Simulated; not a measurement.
Total density of states per atom from PBEsol (plane waves, PAW), in 0.25 eV bins, energy from the valence-band maximum:

| E (eV) | states/eV/atom |
|---|---|
| -7.85 | 0.00 |
| -7.60 | 0.00 |
| -7.35 | 0.00 |
| -7.10 | 0.06 |
| -6.85 | 0.32 |
| -6.60 | 0.25 |
| -6.35 | 0.12 |
| -6.10 | 0.10 |
| -5.85 | 0.09 |
| -5.60 | 0.22 |
| -5.35 | 1.07 |
| -5.10 | 1.20 |
| -4.85 | 1.23 |
| -4.60 | 0.76 |
| -4.35 | 0.92 |
| -4.10 | 1.38 |
| -3.85 | 1.13 |
| -3.60 | 0.81 |
| -3.35 | 0.71 |
| -3.10 | 0.56 |
| -2.85 | 0.67 |
| -2.60 | 0.68 |
| -2.35 | 0.84 |
| -2.10 | 0.47 |
| -1.85 | 0.51 |
| -1.60 | 0.83 |
| -1.35 | 0.60 |
| -1.10 | 0.86 |
| -0.85 | 1.03 |
| -0.60 | 0.69 |
| -0.35 | 1.15 |
| -0.10 | 0.18 |
| 0.15 | 0.00 |
| 0.40 | 0.00 |
| 0.65 | 0.00 |
| 0.90 | 0.00 |
| 1.15 | 0.00 |
| 1.40 | 0.00 |
| 1.65 | 0.01 |
| 1.90 | 0.01 |
| 2.15 | 0.02 |
| 2.40 | 0.02 |
| 2.65 | 0.03 |
| 2.90 | 0.03 |
| 3.15 | 0.04 |
| 3.40 | 0.05 |
| 3.65 | 0.06 |
| 3.90 | 0.07 |
| 4.15 | 0.09 |
| 4.40 | 0.11 |
| 4.65 | 0.13 |
| 4.90 | 0.15 |
| 5.15 | 0.26 |
| 5.40 | 0.34 |
| 5.65 | 0.31 |
| 5.90 | 0.37 |

**Question.** Which of these materials gives this?
(A) InP, P6_3mc (In on 2b, P on 2b, In on 2a, P on 2a)
(B) ZnInGaO4, R3m (Pearson symbol hR7)
(C) MgO, P6_3/mmc (Mg on 2c, O on 2d)
(D) Bi2SO2, P-3m1 (Bi on 2d, S on 1b, O on 2d)

**Answer.** B, ZnInGaO4, R3m (Pearson symbol hR7). Top 1 eV of the valence band: O 2p 86 %, Zn 3d 10 %. Bottom 1 eV of the conduction band: O 2s 26 %, In 5s 19 %, Ga 4s 18 %, O 2p 17 %, Zn 4s 13 %. Projections are on Löwdin-orthogonalised atomic valence shells; empty p or d shells of many metals are not among them.

The cell was relaxed with PBEsol under the symmetry of its start. Scalar-relativistic: spin–orbit coupling is off unless named, which matters more the heavier the elements.

Potentials: the earlier of the program's two PAW sets. The files were generated under PBE; for other functionals the program regenerates the frozen cores, and for LDA and PBEsol the local potential too.
